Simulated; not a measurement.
Nb2NO2:
```xyz
5
Lattice="3.1193 0.0000 0.0000 -1.5597 2.7014 0.0000 0.0000 0.0000 35.0000" Properties=species:S:1:pos:R:3 pbc="T T F"
O      0.0000     1.8010    15.2440
Nb     1.5597     0.9005    16.3016
N      0.0000     0.0000    17.5000
Nb     0.0000     1.8010    18.6984
O      1.5597     0.9005    19.7560
```
The layer is periodic in x and y and isolated along z.

Relaxed with r²SCAN+D4.

Decompose the optical modes at Γ and say which are infrared and Raman allowed.

Point group -3m: 2A1g + 2A2u + 2Eg + 2Eu. Infrared: A2u, Eu. Raman: A1g, Eg.

Assign frequencies (DFPT, r²SCAN+D4 in a plane-wave PAW code).

Eg 141, A1g 254, Eu 360, Eg 379, A2u 555, A1g 572, Eu 599, A2u 599 cm⁻¹.

Space group P-3m1 (M2XT2 MXene (fcc sites)-type). The layer was typed in or built on a layer type; whether it exists free-standing was not checked. The cell was relaxed with r²SCAN+D4 under the symmetry of its start; its stability against distortions is not shown here. The workflow began spin-polarised and lost its moments. As this level gives no gap, phonon frequencies hold no LO–TO term and depend on the k-mesh and smearing (Fermi–Dirac, 0.1 eV here).

Potentials: the later of the program's two PAW sets.
